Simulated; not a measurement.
## How far is this VSb from the hull?

Computed with an electronic-structure code, DFT PBE, scalar-relativistic, plane waves, PAW. All cells share a 420 eV cutoff and Γ-centred k meshes spaced at most about 0.3 Å⁻¹ (about 0.25 or finer for metals, 2π included). No spin polarisation.

Energies over the elements count from the elements' standard structures at the same level, with no fitted energy shifts.

All energies are static (0 K, no zero-point motion). Spin–orbit coupling, which can matter for Sb, is left out.

The competitors are the elements and 2 reference phases of this chemical system (from databases or known types: V3Sb, VSb), relaxed at the same level; some compounds that the Crystallography Open Database lists (VSb2) aren't among them, so the margin is a lower bound.

The candidate was reached from: close-packed anion layers stacked A.

```xyz
2
Lattice="3.4640 0.0000 0.0000 -1.7320 2.9999 0.0000 0.0000 0.0000 3.6480" Properties=species:S:1:pos:R:3 pbc="T T T"
V     1.7320    1.0000    1.8240
Sb    0.0000    0.0000    0.0000
```

Question: Where does it stand against these competitors?

Answer: Not stable. Its formation energy is 0.067 eV/atom. The lowest competing mixture at this composition is this:

| phase | space group | source | share of atoms | ΔE_f (eV/atom) |
| --- | --- | --- | --- | --- |
| Sb | - | element | 0.3333 | -0.0015 |
| V3Sb | Pm-3n (No. 223) | Materials Project | 0.6667 | -0.212 |

The lowest database cell of Sb (-0.0015) lies slightly below the reference, hence the non-zero entry.

The mixture lies at -0.142 eV/atom, and the candidate lies at least 0.21 eV/atom above it. The candidate matches no cell in the subsets of the Crystallography Open Database and the Materials Project at hand. The margin is far too high for a likely synthesis. It has the tungsten carbide type.
